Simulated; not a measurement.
TaRu (L1₀ or tetragonal B2, P4/mmm) at seven volumes, DFT-PBE with PAW potentials, shape and atoms relaxed at each. One row is withheld.

| V (Å³/atom) | P (GPa) |
|---|---|
| 14.552 | 29.02 |
| 15.032 | ? |
| 15.511 | 8.17 |
| 15.991 | 0.00 |
| 16.471 | -6.99 |
| 16.950 | -12.95 |
| 17.430 | -18.03 |

### Question
Fit the shown pressures and predict the withheld one.

### Answer
P = (3/2)B₀(x^(7/2) − x^(5/2))[1 + (3/4)(B′ − 4)(x − 1)] with x = (V₀/V)^(2/3). Least squares on the six rows gives V₀ = 15.991 Å³/atom, B₀ = 252 GPa, B′ = 4.28. At V = 15.032, x = 1.0421 and P = 17.79 GPa. The run itself gave 17.76 GPa.

The workflow started from an entry of the Crystallography Open Database (COD), which files this formula under 2 space groups. Whether it is the stable phase at ambient conditions was not checked. Symmetry was held in the PBE relaxation; its stability against distortions is not shown here. No spin polarisation was allowed. Scalar-relativistic: spin–orbit coupling is off unless named, which matters more the heavier the elements.

Potentials: the later of the program's two PAW sets.
